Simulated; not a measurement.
Relaxed-ion elastic tensor of ZrTa (rock salt, Fm-3m) in GPa (Voigt order), DFT-r²SCAN with PAW potentials; density 10.06 g/cm³, 22.46 Å³ per atom.

|  | 1 | 2 | 3 | 4 | 5 | 6 |
|---|---|---|---|---|---|---|
| 1 | 159 | 66.1 | 66.1 | 0.0 | 0.0 | 0.0 |
| 2 | 66.1 | 159 | 66.1 | 0.0 | 0.0 | 0.0 |
| 3 | 66.1 | 66.1 | 159 | 0.0 | 0.0 | 0.0 |
| 4 | 0.0 | 0.0 | 0.0 | -83.0 | 0.0 | 0.0 |
| 5 | 0.0 | 0.0 | 0.0 | 0.0 | -83.0 | 0.0 |
| 6 | 0.0 | 0.0 | 0.0 | 0.0 | 0.0 | -83.0 |

**Question.** Is the crystal mechanically stable?

**Answer.** No: the smallest eigenvalue of C is -83.0 GPa.

The start of the workflow was typed in or built on a structure type; neither database checked (COD, Materials Project) lists it. Whether it is the stable phase at ambient conditions was not checked. The r²SCAN relaxation kept the symmetry of its start. At this level the phase is mechanically unstable. No spin polarisation was allowed. Its formation energy is positive at this level. As this level gives no gap, shear constants depend on the k-mesh and smearing (Fermi–Dirac, 0.1 eV here). Spin–orbit coupling is left out wherever it is not named.

Potentials: the earlier of the program's two PAW sets. The files were generated under PBE; for other functionals the program regenerates the frozen cores, and for LDA and PBEsol the local potential too.
